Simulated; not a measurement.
LaS:
```
CELL_PARAMETERS angstrom
      0.00000     2.94102     2.94102
      2.94102     0.00000     2.94102
      2.94102     2.94102     0.00000
ATOMIC_POSITIONS crystal
  S  0.50000 0.50000 0.50000
  La 0.00000 0.00000 0.00000
```

Relaxed with PBE. Special points in fractions of this cell's reciprocal vectors: Γ (0.000, 0.000, 0.000); X (0.500, 0.000, 0.500); U (0.625, 0.250, 0.625); K (0.375, 0.375, 0.750); L (0.500, 0.500, 0.500); W (0.500, 0.250, 0.750).

**Question.** List the band energies nearest the Fermi level at these points for PBE in a plane-wave PAW code.

**Answer.** In eV from the Fermi level; about four levels below and three above (degenerate sets whole), none deeper than 8.9 eV; points with the same levels are listed once.

```json
[
 {"k": "Γ", "below": "-3.28 -3.28 -3.28", "above": "0.20 0.20 0.20"},
 {"k": "X", "below": "-3.72 -3.34 -3.34 -1.83", "above": "1.59 1.59 1.71 1.71"},
 {"k": "U", "below": "-4.44 -4.03 -3.80 -0.49", "above": "1.37 1.49 1.66"},
 {"k": "L", "below": "-5.73 -4.72 -4.72", "above": "1.06 1.41 1.41"},
 {"k": "W", "below": "-4.71 -3.78 -3.78", "above": "0.44 0.44 1.65 1.65"}
]
```

Space group Fm-3m (rock salt). The workflow started from an entry of the Crystallography Open Database (COD). Whether it is the stable phase at ambient conditions was not checked. The PBE relaxation kept the symmetry of its start; whether a distortion lowers the energy is not shown. With an odd number of electrons in the cell and no spin polarisation, the count alone makes it a metal. Spin–orbit coupling is left out wherever it is not named.

Potentials: the later of the program's two PAW sets.
